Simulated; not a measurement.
**How far is this ZrB₄C from the hull?**

Method: DFT PBE, scalar-relativistic, plane waves, PAW. Settings: cutoff 420 eV, Γ-centred meshes spaced at most about 0.3 Å⁻¹, and about 0.25 Å⁻¹ or finer for metals (2π included), Gaussian smearing. No spin polarisation.

Energies over the elements count from the elements' standard structures at the same level, with no fitted energy shifts.

All energies are static (0 K, no zero-point motion). The reference form of C is held partly by dispersion forces, which this level lacks.

The competitors are the elements and 8 reference phases of this chemical system (from databases or known types: B13C2, B4C, B6C, Zr10C9, ZrB, ZrB12, ZrB2, ZrC), relaxed at the same level; other known phases may be missing.

The candidate was reached from: random cell.

```
Zr B C
1.0
     3.05794    0.00000    0.00000
     0.00000    2.34721    3.67701
     0.00000   -2.34721    3.67701
Zr B C
1 4 1
Direct
  0.50000 0.42977 0.42977
  0.00000 0.89371 0.89371
  0.00000 0.91240 0.29874
  0.00000 0.29874 0.91240
  0.50000 0.03821 0.03821
  0.00000 0.68306 0.68306
```

Question: Into what would it decompose?

Answer: Its formation energy is 0.052 eV/atom. The lowest competing mixture at this composition is this:

```json
{"phase": "C", "space group": "-", "source": "element", "share of atoms": "0.0833", "ΔE_f (eV/atom)": "-0.0002"}
{"phase": "B4C", "space group": "Cm (No. 8)", "source": "Materials Project", "share of atoms": "0.4167", "ΔE_f (eV/atom)": "-0.100"}
{"phase": "ZrB2", "space group": "P6/mmm (No. 191)", "source": "COD", "share of atoms": "0.5000", "ΔE_f (eV/atom)": "-1.020"}
```

The lowest database cell of C (-0.0002) lies slightly below the reference, hence the non-zero entry.

The mixture lies at -0.552 eV/atom, and the candidate lies 0.60 eV/atom above it. The candidate matches no cell in the subsets of the Crystallography Open Database and the Materials Project at hand. The margin is far too high for a likely synthesis. It holds B–B chains (shortest 1.80 Å).
